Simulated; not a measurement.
## Two runs on MnV

The geometry is COD entry 1522977, unchecked; take it as a test cell.

First run: DFT, LDA, PAW with the program's default frozen-core files, scalar-relativistic.

Command: `dft run input.yaml --threads 1 --pin off --max-ram 3072MiB --backend cpu --events-out ev --progress --plain --runs-dir out` The run took 32 s on 1 thread of Arm Neoverse V1, on a shared host.

```yaml
crystal:
  lattice:
    - [2.9, 0.0, 0.0]
    - [0.0, 2.9, 0.0]
    - [0.0, 0.0, 2.9]
  atoms:
    - { symbol: Mn, position: [0.0, 0.0, 0.0], spin: 4.0 }
    - { symbol: V, position: [0.5, 0.5, 0.5], spin: 1.5 }
magnetization:
  spin_polarized: true
kpoints:
  mp_grid: { grid: [11, 11, 11] }
scf:
  occupations: { method: fermi_dirac, width: 0.05 }
hamiltonian:
  xc: lda
  pseudopotentials: { kind: paw }
output:
  forces: true
  stress: true
  efg: { contact_densities: true }
  write_density: true
  write_potential: true
  elf: true
  volumetric_format: npy
relax:
  f_tol: 0.005
  max_steps: 80
  cell: {}
```

Result: converged; relaxed volume 11.095 Å³/atom; moment 0.00 μB; 71 SCF iterations in all.

The input is then changed:

```diff
@@ -10,7 +10,8 @@
   spin_polarized: true
 kpoints:
-  mp_grid: { grid: [11, 11, 11] }
+  mp_grid: { grid: [4, 4, 4], shift: [0.5, 0.5, 0.5] }
 scf:
   occupations: { method: fermi_dirac, width: 0.05 }
+  initial_density: { chi_scale: 0.1 }
 hamiltonian:
   xc: lda
@@ -20,8 +21,4 @@
   stress: true
   efg: { contact_densities: true }
-  write_density: true
-  write_potential: true
-  elf: true
-  volumetric_format: npy
 relax:
   f_tol: 0.005
```

(1) Predict the outcome of the changed run.

Answers

(1) It converged; energy at zero smearing -8.9 meV/atom from the first run; relaxed volume 11.161 Å³/atom; moment 0.00 μB; 70 SCF iterations in all.
